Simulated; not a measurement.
An elastic tensor (GPa, Voigt order, standard axes) from PBEsol (plane waves, PAW):

```csv
,1,2,3,4,5,6
1,576,109,109,0.0,0.0,0.0
2,109,576,109,0.0,0.0,0.0
3,109,109,576,0.0,0.0,0.0
4,0.0,0.0,0.0,69.8,0.0,0.0
5,0.0,0.0,0.0,0.0,69.8,0.0
6,0.0,0.0,0.0,0.0,0.0,69.8
```

Question: Which of these materials gives this?
A) SrTiO3, cubic perovskite
B) HfO2, fluorite
C) MgO, rock salt
D) BaTiO3, cubic perovskite

Answer: B, HfO2, fluorite

Space group Fm-3m (fluorite). This is a known high-temperature phase of the composition, computed here at zero pressure and temperature. The cell was relaxed with PBEsol under the symmetry of its start; its stability against distortions is not shown here. No spin polarisation was allowed. Spin–orbit coupling is left out wherever it is not named.

Potentials: the earlier of the program's two PAW sets. The files were generated under PBE; for other functionals the program regenerates the frozen cores, and for LDA and PBEsol the local potential too.
